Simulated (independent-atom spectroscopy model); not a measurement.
**X-ray reflectivity of WS₂ / Nb / In / Cr / SiC**

Simulated: specular X-ray reflectivity by Parratt recursion with Névot-Croce roughness and Henke factors; no beam divergence or background; θ is the grazing angle of incidence, not 2θ. Photon energy 8047.8 eV; layers from the top.

```csv
layer,density (g/cm³),thickness (nm),roughness of its top (nm)
WS₂,7.09,10.7,0.22
Nb,7.74,6.18,0.25
In,7,38.8,0.11
Cr,6.99,2.41,0.49
SiC,3.21,substrate,0.8
```

(θ (°), log₁₀ R): (0.070, -0.01), (0.090, -0.02), (0.110, -0.02), (0.130, -0.02), (0.150, -0.03), (0.170, -0.03), (0.190, -0.04), (0.210, -0.04), (0.230, -0.05), (0.250, -0.06), (0.270, -0.07), (0.290, -0.08), (0.310, -0.10), (0.330, -0.14), (0.350, -0.22), (0.370, -0.42), (0.390, -0.83), (0.410, -1.26), (0.430, -1.66), (0.450, -1.45), (0.470, -1.47), (0.490, -1.24), (0.510, -1.40), (0.530, -1.48), (0.550, -1.44), (0.570, -1.75), (0.590, -1.97), (0.610, -1.90), (0.630, -2.29), (0.650, -2.50), (0.670, -2.18), (0.690, -2.42), (0.710, -2.59), (0.730, -2.25), (0.750, -2.35), (0.770, -2.74), (0.790, -2.50), (0.810, -2.44), (0.830, -2.82), (0.850, -2.80), (0.870, -2.52), (0.890, -2.66), (0.910, -2.91), (0.930, -2.64), (0.950, -2.58), (0.970, -2.86), (0.990, -3.02), (1.010, -2.84), (1.030, -2.97), (1.050, -3.51), (1.070, -3.43), (1.090, -3.26), (1.110, -3.60), (1.130, -3.60), (1.150, -3.19), (1.170, -3.18), (1.190, -3.37), (1.210, -3.24), (1.230, -3.09), (1.250, -3.21)

The reflectivity stays below one half from 0.37° on. Away from its ends the grid shows 13 minima deeper than 0.02 in log₁₀ R, and log₁₀ R is -3.2 at 1.25°. Above the critical angle this step would barely resolve the fastest fringes.
